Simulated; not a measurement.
SiO$_{2}$ in space group C222_1 (No. 20; Si on 8c, O on 8c, O on 4b, O on 4a) at seven volumes, r²SCAN (plane waves, PAW), shape and atoms relaxed at each. One row is withheld.

| V (Å³/atom) | P (GPa) | gap on the k-mesh (eV) |
|---|---|---|
| 13.534 | 2.29 | 6.51 |
| 13.980 | 1.38 | 6.45 |
| 14.426 | 0.63 | 6.39 |
| 14.872 | 0.00 | 6.33 |
| 15.318 | -0.51 | 6.27 |
| 15.765 | -0.94 | 6.19 |
| 16.211 | ? | ? |

Task: Fit the shown pressures and predict the withheld one.

Result: P = (3/2)B₀(x^(7/2) − x^(5/2))[1 + (3/4)(B′ − 4)(x − 1)] with x = (V₀/V)^(2/3). Least squares on the six rows gives V₀ = 14.875 Å³/atom, B₀ = 18.9 GPa, B′ = 5.30. At V = 16.211, x = 0.9443 and P = -1.29 GPa. The run itself gave -1.29 GPa.

Task: Do the same for the gap.

Result: A parabola in y = ln(V/V₀) gives E_g = 6.33 + (-2.2)y + (-3)y² eV; at y = 0.0860 that is 6.12 eV. The run gave 6.11 eV.

The first step of the workflow began from a Materials Project structure, measured or hypothetical; the Crystallography Open Database files this formula in space group No. 20, but the cells were not matched. It is not the phase usual at ambient conditions (α-quartz, space group No. 152 or 154). The cell was relaxed with r²SCAN under the symmetry of its start; whether a distortion lowers the energy is not shown.

Potentials: the later of the program's two PAW sets.
